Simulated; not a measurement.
With the unnamed program at the r²SCAN+D4 level (PAW), YBrO in the tetragonal phase (P4/nmm; Y on 2c, Br on 2c, O on 2a) relaxes to a = 3.833 Å, c = 8.363 Å. O has 4 nearest neighbours from 2.22 Å (tetrahedral). Against the elements it lies at -3.25 eV/atom, with no fitted shifts.

It is gapped at this level: 5.01 eV (direct). The valence maximum lies at Γ and the conduction minimum at Γ. HSE06 on the same cell gives 5.69 eV. Gap from r²SCAN+D4 with spin–orbit coupling: 4.91 eV. The electron mass is 0.50, 0.50, 1.5 mₑ (principal values). The hole mass is 0.42, 2.2, 2.2 mₑ (principal values).

An equation-of-state fit gives a bulk modulus of 20.6 GPa. Bader charges are Y +2.19, Br -0.78, O -1.41 e.

The first step of the workflow began from a Materials Project structure, measured or hypothetical; the Crystallography Open Database copy checked does not list it. Whether it is the stable phase at ambient conditions was not checked. Symmetry was held in the r²SCAN+D4 relaxation; its stability against distortions is not shown here. The run is not spin-polarised. The references are the lowest solids computed at this level, not always the standard phases (solids in place of the gases). Spin–orbit coupling is left out wherever it is not named.

Potentials: the later of the program's two PAW sets.
